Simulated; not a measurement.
Input:

Starting cell, PbI2 (CdI2 type):

```
PbI2
1.0
    9.11860     0.00000     0.00000
   -2.27965     3.94847     0.00000
    0.00000     0.00000     6.97268
Pb I
2 4
Direct
  0.00000   0.00000   0.00000
  0.50000   0.00000   0.00000
  0.16667   0.66667   0.27092
  0.66667   0.66667   0.27092
  0.33333   0.33333   0.72908
  0.83333   0.33333   0.72908
```

In this cell atom 6 (I, nearest neighbour Pb at 3.240 Å; its periodic images, 4.6 Å or more away, move with it) is moved by s along Cartesian z, unit vector (0.000, 0.000, 1.000); all other atoms and the cell stay fixed.

Calculation: PBE-D3(BJ) (plane waves to 420 eV, PAW, scalar-relativistic). k mesh 7×7×4 (Γ-centred), Fermi-Dirac smearing 0.05 eV. E stands for the smeared free energy. PbI2 was relaxed with its symmetry unable to fall. Spin-orbit coupling is left out, though I and Pb are heavy. The PAW data are the program's earlier set. The zero of ΔE is the undisplaced structure.

The scan covers s from -0.970 to 0.970 Å in 11 points.

Question: Is this a single well or a double well?

Answer: A single well with its minimum at or next to zero displacement.

Question: Is the energy the same for displacements of ±0.970 Å, and if not, which side lies higher?

Answer: Not even: the positive side lies higher at ±0.970 Å. With its periodic images moving along, the atom's site symmetry in this cell is m.

Question: What force acts on the atom along the line at s = -0.970 Å?

Answer: 2.06 eV/Å.

Question: What is the force constant k = d²E/ds² of this move at s = 0?

Answer: 3.22 eV/Å².

(A displaced cell: forces are minus the slopes of the energy, force constants its curvatures, and phonons follow from these.)
